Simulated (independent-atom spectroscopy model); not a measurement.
k-ratios are calculated against notional pure-element standards by Monte Carlo with 8000 tracks; absorption is included, secondary fluorescence is not, and H to Be give no line.

Q: At 20 keV and take-off angle 52.5° a compound of density 7.177 g/cm³ gives the k-ratios Yb Lα 0.365, Ag Lα 0.205, Se Lα 0.296. It holds only these elements. What is its simplest formula?

A: The composition follows by iterating the matrix correction: YbAgSe₂, with mass fractions Yb 39.4 %, Ag 24.6 %, Se 36.0 %. The matrix corrections, mass fraction over k-ratio, are Yb 1.08, Ag 1.20, Se 1.22; the escaping fractions of the generated X-rays are Yb 0.95, Ag 0.69, Se 0.55.

Run: 0.88 s of CPU time on 1 thread of Intel(R) Xeon(R) Processor @ 2.60GHz (shared host), peak memory 0.87 GiB. The time includes the standards where they had not yet been cached.
